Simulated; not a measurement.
LaC₂ (MoSi2 or CaC2 type, I4/mmm) at seven volumes, plane-wave PAW PBE, shape and atoms relaxed at each. One row is withheld.

| V (Å³/atom) | P (GPa) |
|---|---|
| 15.569 | 10.33 |
| 16.082 | 6.30 |
| 16.595 | 2.88 |
| 17.109 | 0.00 |
| 17.622 | ? |
| 18.135 | -4.46 |
| 18.648 | -6.17 |

Fit the shown pressures and predict the withheld one.

P = (3/2)B₀(x^(7/2) − x^(5/2))[1 + (3/4)(B′ − 4)(x − 1)] with x = (V₀/V)^(2/3). Least squares on the six rows gives V₀ = 17.110 Å³/atom, B₀ = 87.7 GPa, B′ = 4.69. At V = 17.622, x = 0.9805 and P = -2.41 GPa. The run itself gave -2.42 GPa.

The workflow started from an entry of the Crystallography Open Database (COD). Its standing as an ambient phase is unchecked. The cell was relaxed with PBE under the symmetry of its start; its stability against distortions is not shown here. Scalar-relativistic: spin–orbit coupling is off unless named, which matters more the heavier the elements.

Potentials: the later of the program's two PAW sets.
